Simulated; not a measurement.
# ZnAgF3 (Pm-3m), stationary points along a deformation path

Theory: DFT PBEsol, scalar-relativistic, plane waves, PAW. Settings: plane waves to 420 eV, k-mesh 8×8×8 (Γ-centred), Gaussian smearing 0.05 eV. No spin polarisation. Energies are free energies at this smearing, counted from the undisturbed cell; pressure is positive in compression.

The undisturbed cell (as given, not relaxed at this level; it stands at 8.3 GPa, and it needn't be the usual structure):

```
Zn Ag F
1.0
     3.89000    0.00000    0.00000
     0.00000    3.89000    0.00000
     0.00000    0.00000    3.89000
Zn Ag F
1 1 3
Direct
  0.50000 0.50000 0.50000
  0.00000 0.00000 0.00000
  0.50000 0.50000 0.00000
  0.00000 0.50000 0.50000
  0.50000 0.00000 0.50000
```

At fixed volume and fractional coordinates, lengths along (0.000, 0.000, 1.000) are scaled against those across it; ρ is that ratio over its starting value. V = 11.773 Å³/atom. Δσ is the stress along the axis less the mean stress across it (compression positive).

| ρ | ΔE (meV/atom) | Δσ (GPa) | space group |
| --- | --- | --- | --- |
| 0.650 | 1048.7 | 141.37 | P4/mmm |
| 0.707 | 579.0 | 89.88 | P4/mmm |
| 0.780 | 250.5 | 49.57 | P4/mmm |
| 0.850 | 94.0 | 26.31 | P4/mmm |
| 0.920 | 22.3 | 11.47 | P4/mmm |
| 0.960 | 5.1 | 5.23 | P4/mmm |
| 1.000 | 0.0 | 0.00 | Pm-3m |
| 1.050 | 6.8 | -5.64 | P4/mmm |
| 1.100 | 25.5 | -10.74 | P4/mmm |
| 1.200 | 91.7 | -20.46 | P4/mmm |
| 1.300 | 191.1 | -30.42 | P4/mmm |
| 1.414 | 341.0 | -42.92 | P4/mmm |
| 1.500 | 479.7 | -53.01 | P4/mmm |

Problem. How does the stress give the slope of the energy, and where is the energy stationary?

Solution. Along the path d ln(length) is 2/3 d ln ρ on the axis and −1/3 d ln ρ across it, so dE/d ln ρ = −(2/3) V Δσ: the energy falls with ρ where Δσ is positive. Δσ vanishes or changes sign at ρ = 1.000 (Pm-3m), a minimum at 0.0 meV/atom. Pairs of stationary points between two samples would go unseen, and could change a minimum read from distant neighbours into a maximum. At ρ = 1.000 the cell is cubic, where symmetry alone makes the stress isotropic and the slope zero.

Problem. Which shear constant sets the curvature at ρ = 1?

Solution. For a cubic crystal E/V = (2/3) C (ln ρ)² with C = C′ = (C11 − C12)/2, so Δσ = −2C ln ρ. The parabola of Δσ against ln ρ through ρ = 0.960, 1 and 1.050 gives C ≈ 61 GPa with the ions clamped, rough because the steps are large. It is the stress–strain coefficient at this cell's pressure of 8.3 GPa, not the zero-pressure constant.

Problem. Integrate that slope from ρ = 1 to 0.850 by the trapezoid rule.

Solution. With V/N in Å³ and 1 eV/Å³ = 160.2 GPa the slopes at ρ = 1.000, 0.960, 0.920, 0.850 are 0, -256, -562, -1289 meV/atom per unit of ln ρ. The steps add 5.2 + 17.4 + 73.2 = 95.9 meV/atom, against 94.0 from the energies; the trapezoid rule misses the curvature of the slope within each step.

The gap closes along the scan, which can put kinks into the curve.

Symmetry holds off the tilts and polar distortions that many cubic perovskites undergo.

Cost: 13 of the runs behind this (PBEsol single point; inputs of 5 atoms) needed 5.1 to 11 s of wall time each (median 7.9 s), on one thread of Arm Neoverse V2. Launch command: `dft run input.yaml --threads 1 --pin off --max-ram 2560MiB --backend cpu --events-out ev --progress --plain --runs-dir out`. The hosts were shared, so the times are rough. The program was a development build.
